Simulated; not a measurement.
**AcHg in the NaTl-type structure**

Computed with an electronic-structure code (plane waves, PAW, 600 eV cutoff): LDA, scalar-relativistic, no spin polarisation, 8×8×8 k-mesh, Gaussian smearing of 0.05 eV; PAW files: the program's generated set soft_2.

```cif
data_structure
_symmetry_space_group_name_H-M 'Fd-3m:1'
_symmetry_Int_Tables_number 227
_cell_length_a 7.7304
_cell_length_b 7.7304
_cell_length_c 7.7304
_cell_angle_alpha 90.000
_cell_angle_beta 90.000
_cell_angle_gamma 90.000
_cell_volume 461.96
loop_
_atom_site_label
_atom_site_type_symbol
_atom_site_symmetry_multiplicity
_atom_site_Wyckoff_symbol
_atom_site_fract_x
_atom_site_fract_y
_atom_site_fract_z
_atom_site_occupancy
Ac1 Ac 8 a 0.25000 0.25000 0.25000 1
Hg1 Hg 8 b 0.00000 0.00000 0.50000 1
```

The structure was built from a prototype; whether the compound forms in it isn't claimed.

The cell above was scaled in volume, its shape and atoms being fixed by the lattice's symmetry. Energies are counted from the cell above.

```json
{"V (Å³/atom)": "27.718", "ΔE (meV/atom)": "7.89", "P from the stress (GPa)": "2.33"}
{"V (Å³/atom)": "28.295", "ΔE (meV/atom)": "1.85", "P from the stress (GPa)": "1.08"}
{"V (Å³/atom)": "28.872", "ΔE (meV/atom)": "0.00", "P from the stress (GPa)": "-0.02"}
{"V (Å³/atom)": "29.450", "ΔE (meV/atom)": "1.90", "P from the stress (GPa)": "-0.99"}
{"V (Å³/atom)": "30.027", "ΔE (meV/atom)": "7.08", "P from the stress (GPa)": "-1.79"}
```

Task: Do the energies and the pressures agree? Compare −ΔE/ΔV between neighbouring points (1 meV/Å³ = 0.1602 GPa) with the mean of their pressures.

Result: 
```csv
interval (Å³/atom),−ΔE/ΔV (GPa),mean P (GPa)
27.72 to 28.29,1.7,1.7
28.29 to 28.87,0.5,0.5
28.87 to 29.45,-0.5,-0.5
29.45 to 30.03,-1.4,-1.4
```
They differ by 0.04 GPa at most.

Task: What do the two routes give for V0, B0 and B0′?

Result: A third-order Birch–Murnaghan fit of the energies: V0 = 28.86 Å³/atom, B0 = 52 GPa, B0′ = 5.2. A polynomial of P in ln V, with B = −dP/d ln V at P = 0: V0 = 28.86 Å³/atom, B0 = 52 GPa, B0′ = 6.0. B0′ isn't converged to its last digit.

B0·V0 = 51.8 GPa × 28.86 Å³ = 9.33 eV/atom sets the scale: near the minimum ΔE ≈ ½ B0 V0 x², with x = V/V0 − 1, and a pressure of 0.5 GPa squeezes the volume by about 1 %. At the ends of the curve: x = −3.9 % predicts 7.3 meV/atom and the run gives 7.9; x = +4.1 % predicts 7.7 meV/atom and the run gives 7.1. The lopsidedness is anharmonic: atoms resist being pushed together more than being pulled apart.

Scalar-relativistic only: spin–orbit splittings of the heavy atoms' levels are missing. The run is a metal.

Time and hardware: 5 of the runs behind this (LDA single point; inputs of 4 atoms) needed 11 to 48 s of wall time each (median 12 s), on 4 threads (processor not recorded). The program was a development build.
